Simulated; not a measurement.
A starting guess for TePt:

```
CELL_PARAMETERS angstrom
      3.39411     0.00000     0.00000
      0.00000     3.39411     0.00000
      0.00000     0.00000     3.39411
ATOMIC_POSITIONS crystal
  Pt 0.00000 0.00000 0.00000
  Te 0.50000 0.50000 0.50000
```

Problem. What pressure does the unnamed program at the r²SCAN level (PAW) find here?

Solution. 4.5 GPa.

Problem. Cell and atoms are relaxed under the start's symmetry. What changes?

Solution. The volume grows by 3.2 % and the energy changes by -8 meV/atom; space group Pm-3m. Structure at the end of this first relaxation, on a coarse k-mesh:
```
CELL_PARAMETERS angstrom
      3.42939     0.00000     0.00000
      0.00000     3.42939     0.00000
      0.00000     0.00000     3.42939
ATOMIC_POSITIONS crystal
  Pt 0.00000 0.00000 0.00000
  Te 0.50000 0.50000 0.50000
```

The start of the workflow was typed in or built on a structure type; neither database checked (COD, Materials Project) lists it. COD files the formula under space group No. 166, 194, so this cell is another polymorph or a model. Whether it is the stable phase at ambient conditions was not checked. Symmetry was held in the r²SCAN relaxation; its stability against distortions is not shown here. No spin polarisation was allowed. Its formation energy is positive at this level, so the cell may be metastable or incomplete. Scalar-relativistic: spin–orbit coupling is off unless named, which matters more the heavier the elements.

Potentials: the earlier of the program's two PAW sets. The files were generated under PBE; for other functionals the program regenerates the frozen cores, and for LDA and PBEsol the local potential too.
